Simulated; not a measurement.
## In₃GeO₂ and its competing phases

All numbers below come from DFT PBE, scalar-relativistic, plane waves, PAW. Settings: cutoff 420 eV, Γ-centred meshes spaced at most about 0.3 Å⁻¹, and about 0.25 Å⁻¹ or finer for metals (2π included), Gaussian smearing. No spin polarisation.

Energies over the elements count from the elements' standard structures at the same level (O₂ as a molecule), with no fitted energy shifts.

Temperature and zero-point effects are left out. In In3GeO2 P6/mmm an odd number of electrons in the primitive cell allows no gap without spin; a larger cell or a magnetic state could open one.

The competitors are the elements and 5 reference phases of this chemical system (from databases or known types: GeO2, In2Ge2O7, In2O3, In3Ge, InO2), relaxed at the same level; other known phases may be missing.

The candidate was reached from: YB2Ir3 type (P6/mmm).

```cif
data_structure
_symmetry_space_group_name_H-M 'P6/mmm'
_symmetry_Int_Tables_number 191
_cell_length_a 6.3249
_cell_length_b 6.3249
_cell_length_c 3.2727
_cell_angle_alpha 90.000
_cell_angle_beta 90.000
_cell_angle_gamma 120.000
_cell_volume 113.38
loop_
_atom_site_label
_atom_site_type_symbol
_atom_site_symmetry_multiplicity
_atom_site_Wyckoff_symbol
_atom_site_fract_x
_atom_site_fract_y
_atom_site_fract_z
_atom_site_occupancy
In1 In 3 g 0.50000 0.00000 0.50000 1
Ge1 Ge 1 a 0.00000 0.00000 0.00000 1
O1 O 2 c 0.66667 0.33333 0.00000 1
```

**Question.** Into what would it decompose?

**Answer.** Its formation energy is -0.228 eV/atom. The lowest competing mixture at this composition is this:

| phase | space group | source | share of atoms | ΔE_f (eV/atom) |
| --- | --- | --- | --- | --- |
| In | - | element | 0.2778 | -0.0017 |
| Ge | - | element | 0.1667 | -0.0032 |
| In2O3 | Ia-3 (No. 206) | Materials Project | 0.5556 | -1.556 |

The lowest database cells of In (-0.0017) and Ge (-0.0032) lie slightly below the reference, hence the non-zero entries.

The mixture lies at -0.866 eV/atom, and the candidate lies 0.64 eV/atom above it. The candidate matches no cell in the subsets of the Crystallography Open Database and the Materials Project at hand. The margin is far too high for a likely synthesis.
